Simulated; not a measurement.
In the unnamed program at the PBE level (PAW), SiO₂ in the trigonal phase (P3_121; Si on 3a, O on 6c) relaxes to a = 5.020 Å, c = 5.509 Å. Si has 4 nearest neighbours from 1.63 Å (tetrahedral); O has 2 nearest neighbours from 1.63 Å (bent). Against the elements it lies at -2.76 eV/atom, with no fitted shifts.

The Kohn–Sham gap is 5.68 eV (indirect). The valence maximum lies at K and the conduction minimum at Γ.

Symmetry was held in the PBE relaxation. The references are the lowest solids computed at this level, not always the standard phases (solids in place of the gases).

Potentials: the later of the program's two PAW sets.
